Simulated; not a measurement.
Phonons of hypothetical SnSe (zinc blende) at Γ, L = (0.5, 0.0, 0.0), X = (0.5, 0.5, 0.0).

hypothetical SnSe (zinc blende)

```xyz
2
Lattice="0.0000 3.3283 3.3283 3.3283 0.0000 3.3283 3.3283 3.3283 0.0000" Properties=species:S:1:pos:R:3 pbc="T T T"
Se     4.9925     4.9925     4.9925
Sn     0.0000     0.0000     0.0000
```

Level of theory: PBEsol (plane waves to 420 eV, PAW, scalar-relativistic). DFPT wavenumbers on a 12×12×12 k mesh, in cm⁻¹ and rounded to 5; i marks imaginary ones, q is in fractions of the reciprocal vectors of the cell shown, and the three acoustic modes at Γ are left out. The program warned that its band solver left a few bands short of their tolerance. At this level the bands of this phase overlap by about 0.2 eV, so it has no gap. SnSe was placed on the zincblende prototype; in this space group it isn't among the measured cells at hand, so it is a hypothetical phase, unless it forms under other conditions; the measured ambient cells at hand have space group No. 62. SnSe was relaxed with its symmetry unable to fall.

```tsv
q	wavenumbers (cm⁻¹)
Γ	120 (×3)
L = (0.5, 0.0, 0.0)	20i (×2), 80, 115 (×2), 130
X = (0.5, 0.5, 0.0)	55i (×2), 80 (×2), 95, 115
```

The structure is unstable at this level: the lowest mode is 55i cm⁻¹ at X = (0.5, 0.5, 0.0).

Highest mode: 130 cm⁻¹ at L = (0.5, 0.0, 0.0).
